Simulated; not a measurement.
A comparison from first-principles data. The current through a thin insulator falls as exp(−2kd), with k the slowest decay constant of states in the gap.

The yardstick is sapphire. The Fermi level is put at mid-gap. Of the planes computed for each crystal, the one with the slowest decay is listed. Wanted: the thickness for 6 decades of attenuation, and how many decades a 2.0 nm film gains over the reference.

Methods, by column (unnamed code with an older set of its potentials): plane, in the cell as filed, gap, decay constant k, slowest state: r²SCAN, complex band structure, on cells taken as filed or relaxed beforehand.

Not checked to be the ambient phase: SiC (P6₃mc, hP16). Cells under pressure at the level used (negative: too large): sapphire −7 GPa. Spin–orbit coupling is left out unless named.

| crystal | plane, in the cell as filed | gap on the mesh (eV) | k at mid-gap (1/Å) | planes computed | slowest state |
|---|---|---|---|---|---|
| ZnO (wurtzite) | (100) | 1.23 | 0.127 | 1 | at Γ |
| SiC (P6₃mc, hP16) | (001) | 2.13 | 0.218 | 2 | at Γ |
| sapphire (α-Al2O3), reference | (100) | 6.76 | 0.394 | 1 | at Γ |
| lonsdaleite | (111) | 3.59 | 0.313 | 1 | at Γ |

Working rules: decades per nm = 2k × 10 Å/ln 10 = 8.686 k; thickness = 6/(decades per nm); extra decades of a 2.0 nm film = 2.0 × (row − reference).

### Question
Compute decades per nm, thickness and decades beyond the reference for SiC (P6₃mc, hP16), showing the steps.

### Answer

decades per nm: 8.686 × 0.218 = 1.894; thickness: 6/1.894 = 3.17 nm; decades beyond the reference: 2.0 × (1.894 − 3.422) = −3.1.

### Question
Put the candidates in order of decades per nm, highest first.

### Answer
The same steps for every row:

```tsv
crystal	decades per nm	thickness (nm)	decades beyond the reference
ZnO (wurtzite)	1.103	5.44	−4.6
SiC (P6₃mc, hP16)	1.894	3.17	−3.1
sapphire (α-Al2O3), reference	3.422	1.75	0.0
lonsdaleite	2.719	2.21	−1.4
```

By decades per nm (highest first): sapphire (3.422 ± 0.21), lonsdaleite (2.719 ± 0.16), SiC (P6₃mc, hP16) (1.894 ± 0.11), ZnO (1.103 ± 0.066). The ± follows from allowances picked for this note (decay constant k 6 %), carried to first order and added in quadrature; ≈ joins neighbours closer than their two ± added in quadrature. 0 of the 3 others clearly beat the reference on this figure.

The gaps are the functional's own, as a rule smaller than measured ones, and k shrinks with them; planes not computed could decay more slowly; interface matching and symmetry filtering by the electrodes are not included. Where several phases of a formula are at hand, those over 0.1 eV/atom above the lowest were not drawn (by r²SCAN where it compared them, else by the largest value; a layered or molecular lowest phase counts only with a dispersion term); other phases could lie lower still. Crystals of Pb, Bi, Tl or Hg, those whose gap spin–orbit coupling moves by over 0.3 eV, and those of Te, I or Sb with no such test at hand were not drawn. Rows were sampled with a lean to familiar crystals, related or not, whatever their agreement with measurement; tables with many equal figures were not kept. Limits of the draw: gap over 1 eV, no layered crystals, primitive or conventional cells alone; no unfamiliar magnets, and cubic perovskites only if shown or known to be stable. As a rule kept out of such tables: 4f compounds, open-shell compounds run without a Hubbard term, cells found unstable in the tests at hand, cells close to a higher symmetry, and runs set to a pressure or over 12 % in volume from the crystal's fullest run.
